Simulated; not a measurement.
Input:

Input:
```yaml
crystal:
  lattice:
    - [3.6059399596, 0.0, 0.0]
    - [-1.8029699798, 3.1228356096, 0.0]
    - [0.0, 0.0, 5.5919284358]
  atoms:
    - { symbol: Y, position: [0.3333333333, 0.6666666667, 0.75] }
    - { symbol: Y, position: [0.6666666667, 0.3333333333, 0.25] }
kpoints:
  mp_grid: { grid: [13, 13, 8] }
  band_path:
    path:
      - [[0.0, 0.0, 0.0], [0.5, 0.0, 0.0], [0.3333333333, 0.3333333333, 0.0], [0.0, 0.0, 0.0], [0.0, 0.0, 0.5], [0.5, 0.0, 0.5], [0.3333333333, 0.3333333333, 0.5], [0.0, 0.0, 0.5]]  # Γ-M-K-Γ-A-L-H-A
      - [[0.5, 0.0, 0.5], [0.5, 0.0, 0.0]]  # L-M
      - [[0.3333333333, 0.3333333333, 0.5], [0.3333333333, 0.3333333333, 0.0]]  # H-K
    npoints: 12
basis: { xc_grid: 2 }
hamiltonian:
  xc: pbe
  dispersion: d3bj
  pseudopotentials: { kind: paw }
scf:
  n_extra_bands: 8
  convergence: { dr2_threshold: 0.0000000001 }
  occupations: { method: gaussian, width: 0.1 }
checkpoint: { write: metal.run }
output:
  forces: true
  stress: true
  eigenvalues: true
  cutoff_correction: 700 eV
  dos:
    e_range: [-15.0, 12.0]
    de: 0.05
    nscf_kmesh: { grid: [20, 20, 11] }
    projected: { site_lists: { cell: [Y] } }
```

Output (shortened):

```
Pseudopotential: Y, paw, valence charge 11
Functional definition: PBE
Crystal: 2 atoms, lattice volume = 62.969 Å³
Basis set: ecut = 420 eV, 1219 PW (Γ), exchange–correlation on 50×50×80 points (8 copies of the dense FFT grid, shifted against one another)
Bands: 19, of which v1, the nominal top of the filled ones, is band 11 counted from 1 (10 counted from 0)
Symmetry: 24 space group operations
Space group: P63/mmc (ITA 194), of the structure as read, at distance tolerance 4.0e-5 Å
k-points: 105 of 1352
SCF iter   1: F=—  HF=-7698.031493 eV  |F-HF|=—  |Δ(HF+E_count)|=         —  Δρ=1.73e-3  dr2=1.70e-3  ethr=1.77e-3  ⟨swp⟩=5.2  Hψ=8608  notcnv=0
preconditioner: auto → Kerker (q_TF=auto, 2.290 Å⁻¹)
SCF iter   2: F=—  HF=-7698.031696 eV  |F-HF|=—  |Δ(HF+E_count)|=   2.02e-4  Δρ=1.12e-3  dr2=7.04e-4  ethr=7.72e-6  ⟨swp⟩=2.1  Hψ=3690  notcnv=0
SCF iter   3: F=—  HF=-7698.031933 eV  |F-HF|=—  |Δ(HF+E_count)|=   2.38e-4  Δρ=2.39e-4  dr2=5.05e-5  ethr=3.20e-6  ⟨swp⟩=2.2  Hψ=2078  notcnv=0
SCF iter   4: F=—  HF=-7698.031919 eV  |F-HF|=—  |Δ(HF+E_count)|=   1.45e-5  Δρ=1.36e-4  dr2=8.70e-6  ethr=2.30e-7  ⟨swp⟩=2.3  Hψ=2387  notcnv=0
SCF iter   5: F=—  HF=-7698.031919 eV  |F-HF|=—  |Δ(HF+E_count)|=   8.04e-9  Δρ=1.38e-5  dr2=7.42e-8  ethr=3.96e-8  ⟨swp⟩=2.2  Hψ=2833  notcnv=0
SCF iter   6: F=—  HF=-7698.031919 eV  |F-HF|=—  |Δ(HF+E_count)|=   3.68e-7  Δρ=4.75e-6  dr2=1.14e-8  ethr=3.37e-10  ⟨swp⟩=2.8  Hψ=2856  notcnv=0
SCF iter   7: F=—  HF=-7698.031919 eV  |F-HF|=—  |Δ(HF+E_count)|=   3.34e-9  Δρ=1.49e-6  dr2=1.17e-9  ethr=5.19e-11  ⟨swp⟩=2.8  Hψ=2946  notcnv=0
SCF iter   8: F=-7698.031919 eV  HF=-7698.031919 eV  |F-HF|=4.18e-11  |Δ(HF+E_count)|=  4.26e-10  Δρ=3.27e-7  dr2=6.06e-11  ethr=1.00e-12  ⟨swp⟩=5.6  Hψ=8374  notcnv=0
SCF 1 converged in 8 iterations: F = -7698.031919 eV  dr2 = 6.06e-11
NSCF: frozen V_eff on 111 k-points
NSCF: frozen V_eff on 264 k-points
SCF converged after 8 iterations
Free energy (F): -7698.031919 eV
Harris-Foulkes:  -7698.031919 eV  (|F-HF|=4.18e-11)
Internal energy: -7698.015221 eV  (E = F + TS)
E sigma→0 (E₀):  -7698.023570 eV
Entropy (-TS):   -0.016698 eV (-8.349 meV/atom)
Estimated correction to a cutoff of 700 eV: -0.000456 eV
Fermi energy:    9.809526 eV
--- Per-component energies (eV) ---
  E_band       = -231.512307
  E_kinetic    = 610.520266
  E_local      = -1198.044477  (includes V_loc(G=0)·N_el)
  E_nonlocal   = 100.476399
  E_hartree    = 380.012024
  E_xc         = -346.410170
  E_vxc        = -397.805788  (∫ρ·V_xc dr)
  E_paw        = -5650.816627  (= ΣΔE_a)
  E_vpaw       = -106.682491  (= ΣTr[D̂ρ^β])
  E_aug_tail   = 0.000006  (compensation charges beyond the density's cutoff)
  E_ewald      = -1593.052661
  E_disp       = -0.699981  (pairwise vdW)
  E_smearing   = -0.016698  (= −TS)
  E_closure    = 0.000000  (closes the sum)
  Σ components = -7698.031919   (vs F -7698.031919, Δ=0.00e0)
  [band-id]    e_kinetic+e_local+e_nonlocal+2·e_hartree+e_vxc+e_vpaw+e_augmentation_tail = -231.512037   (vs E_band -231.512307, Δ=2.70e-4)
--- Forces (eV/Å), atoms counted from 1 ---
  atom   1  Y      0.00000000     0.00000000     0.00000000
  atom   2  Y      0.00000000     0.00000000     0.00000000
  max |Σ_I F_I| component: 0.00e0 eV/Å
--- Stress (GPa, compression-positive) ---
        0.002564       0.000000       0.000000
        0.000000       0.002564       0.000000
        0.000000       0.000000       0.001762
  P = ⅓ Tr σ = 0.0023 GPa (0.023 kbar)
--- Band table (eV; the first three rows and the last of 105) ---
  k-point 0: bands = ["-32.7299", "-32.6372", "-13.0826", "-12.5342", "-12.5342", "-12.4262", "-12.4262", "-12.3803", "5.1126", "7.9260", "10.9116", "11.5870", "11.5870", "12.0085", "12.2503", "12.2503", "12.6362", "12.6362", "14.6935"]
  k-point 1: bands = ["-32.7264", "-32.6408", "-13.0575", "-12.5301", "-12.5301", "-12.4303", "-12.4303", "-12.4088", "5.2214", "7.8670", "10.7935", "11.5170", "11.5170", "11.9002", "12.1496", "12.1496", "12.8270", "12.8270", "14.7542"]
  k-point 2: bands = ["-32.7164", "-32.6509", "-12.9853", "-12.5185", "-12.5185", "-12.4892", "-12.4421", "-12.4421", "5.5363", "7.6424", "10.6046", "11.4190", "11.4190", "11.6058", "11.9183", "11.9183", "13.2728", "13.2728", "14.8226"]
  k-point 104: bands = ["-32.6384", "-32.6384", "-12.9425", "-12.9425", "-12.7562", "-12.7562", "-12.4969", "-12.4969", "9.1502", "9.1502", "9.6889", "9.6889", "10.2786", "10.2786", "12.6414", "12.6414", "14.5521", "14.5521", "16.7809"]
```

Cost: about 20 core-seconds (a rough figure) on shared cores.

Space group P6_3/mmc (hcp (Mg type)). The PBE+D3(BJ) relaxation kept the symmetry of its start. The run is not spin-polarised. The pairwise dispersion correction was not fitted to metals. Spin–orbit coupling is left out wherever it is not named.

Potentials: the later of the program's two PAW sets.

The program is a plane-wave DFT code.
